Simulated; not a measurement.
K4Br2O in space group I4/mmm (No. 139; K on 4e, K on 4c, Br on 4e, O on 2a) at seven volumes, DFT-r²SCAN with PAW potentials, shape and atoms relaxed at each. One row is withheld.

```tsv
V (Å³/atom)	P (GPa)	gap on the k-mesh (eV)
28.395	?	?
29.331	1.31	1.43
30.267	0.60	1.42
31.203	0.00	1.41
32.139	-0.50	1.40
33.075	-0.91	1.40
34.011	-1.24	1.39
```

Q: Fit the shown pressures and predict the withheld one.

A: P = (3/2)B₀(x^(7/2) − x^(5/2))[1 + (3/4)(B′ − 4)(x − 1)] with x = (V₀/V)^(2/3). Least squares on the six rows gives V₀ = 31.200 Å³/atom, B₀ = 18.1 GPa, B′ = 5.25. At V = 28.395, x = 1.0648 and P = 2.18 GPa. The run itself gave 2.17 GPa.

Q: Do the same for the gap.

A: A parabola in y = ln(V/V₀) gives E_g = 1.41 + (-0.3)y + (1)y² eV; at y = -0.0942 that is 1.44 eV. The run gave 1.44 eV.

The first step of the workflow began from a Materials Project structure, measured or hypothetical; the Crystallography Open Database files this formula in space group No. 139, but the cells were not matched. Whether it is the stable phase at ambient conditions was not checked. The cell was relaxed with r²SCAN under the symmetry of its start; whether a distortion lowers the energy is not shown. Scalar-relativistic: spin–orbit coupling is off unless named, which matters more the heavier the elements.

Potentials: the later of the program's two PAW sets.
